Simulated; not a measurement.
Starting cell, HgSe (zinc blende):

```yaml
crystal:
  lattice:
    - [0.00000, 6.25999, 6.25999]
    - [3.12999, 0.00000, 3.12999]
    - [3.12999, 3.12999, 0.00000]
  atoms:
    - { symbol: Se, position: [0.37500, 0.75000, 0.75000] }
    - { symbol: Se, position: [0.87500, 0.75000, 0.75000] }
    - { symbol: Hg, position: [0.00000, 0.00000, 0.00000] }
    - { symbol: Hg, position: [0.50000, 0.00000, 0.00000] }
```

The atoms are displaced by Q × the pattern below (from a DFPT mode at L = (0.5, 0.0, 0.0), largest move 1; Q in Å), at fixed cell. (q is in reciprocal vectors of the primitive cell; the cell shown is doubled to hold the pattern.)

```tsv
atom	x	y	z
Se1	0.577	-0.577	-0.577
Se2	-0.577	0.577	0.577
Hg3	-0.072	0.072	0.072
Hg4	0.072	-0.072	-0.072
```

These are PBE (plane waves to 420 eV, PAW, scalar-relativistic) values and carry that method's errors. k mesh 13×13×13 (Γ-centred), Fermi-Dirac smearing 0.05 eV. Energies are smeared free energies. With partly filled bands, energies and forces of such displacements shift with the k mesh and the smearing. At this level the bands of HgSe touch or barely overlap. HgSe was relaxed with its symmetry unable to fall. Spin-orbit coupling is left out, though Hg is heavy. The relaxed volume of HgSe is well above the measured one; the method has no dispersion term. ΔE is measured from the undisplaced structure. The last digit holds for this mesh only.

```json
[
 {"Q (Å)": "-0.2800", "ΔE (meV/cell)": "withheld"},
 {"Q (Å)": "-0.2333", "ΔE (meV/cell)": "455.2"},
 {"Q (Å)": "-0.1867", "ΔE (meV/cell)": "286.4"},
 {"Q (Å)": "-0.1400", "ΔE (meV/cell)": "159.0"},
 {"Q (Å)": "-0.0933", "ΔE (meV/cell)": "70.0"},
 {"Q (Å)": "-0.0467", "ΔE (meV/cell)": "17.4"},
 {"Q (Å)": "0.0000", "ΔE (meV/cell)": "0.0"},
 {"Q (Å)": "0.0467", "ΔE (meV/cell)": "17.4"},
 {"Q (Å)": "0.0933", "ΔE (meV/cell)": "70.0"},
 {"Q (Å)": "0.1400", "ΔE (meV/cell)": "159.0"},
 {"Q (Å)": "0.1867", "ΔE (meV/cell)": "286.4"},
 {"Q (Å)": "0.2333", "ΔE (meV/cell)": "455.2"},
 {"Q (Å)": "0.2800", "ΔE (meV/cell)": "withheld"}
]
```

Problem. Fit an even polynomial form (powers 2, 4) to the given rows and predict ΔE at Q = -0.2800.

Solution. Least squares on the 11 given rows: ΔE = (7966)·Q² + (7280)·Q⁴, in meV/cell with Q in Å; root-mean-square residual 0.08 meV/cell. At -0.2800 the fit gives 669.3 meV/cell; the calculation gives 669.5 meV/cell, so the extrapolation is off by -0.2 (-0.0 %). The quadratic term alone would give 624.5 meV/cell.

(A displaced cell: forces are minus the slopes of the energy, force constants its curvatures, and phonons follow from these.)
